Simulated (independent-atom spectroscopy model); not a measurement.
Simulated ion backscattering from a thin film (Rutherford cross sections with L'Ecuyer screening, mean atomic weights, no energy loss or resonances); ideal resolution, and atoms about as light as the ion give no peak. Conditions: 1 MeV ⁴He ions, scattering angle 165°.

Q: Which composition gives this spectrum?

```csv
energy (keV),relative intensity
366,17.1
501,34.4
844,100.0
```

In this model the signal per atom, relative to the largest, is 0.0341 for the peak at 366, 0.0689 for the peak at 501, 1.00 for the peak at 844.

A. Na₅NbO₅
B. NaNb₃O₈
C. NaNb₆O₁₆
D. Na₈NbO₆

A: A. Assignments: 366 O, 501 Na, 844 Nb. Intensity over signal per atom gives O 17.1/0.0341 ≈ 500, Na 34.4/0.0689 ≈ 500, Nb 100.0/1.00 ≈ 100, in the ratio 5 : 5 : 1.
